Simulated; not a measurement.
A sheet of C4H (diamond (111) sheet of 4 bilayers, P-3m1 in the vacuum cell, 10 atoms) is relaxed with the unnamed program at the PBE level (PAW). What in-plane lattice and thickness result?

a = 2.528 Å; 8.88 Å between the outermost nuclei.

Band gap: 2.79 eV (direct). Valence-band maximum: at Γ. Conduction-band minimum: at Γ. Ionisation potential (Kohn–Sham): 3.69 eV. Electron affinity (Kohn–Sham): 0.89 eV. Electron effective mass, in the valley at Γ: 1.2 mₑ.

The layer was typed in or built on a layer type; whether it exists free-standing was not checked. Symmetry was held in the PBE relaxation; whether a distortion lowers the energy is not shown.

Potentials: the later of the program's two PAW sets.
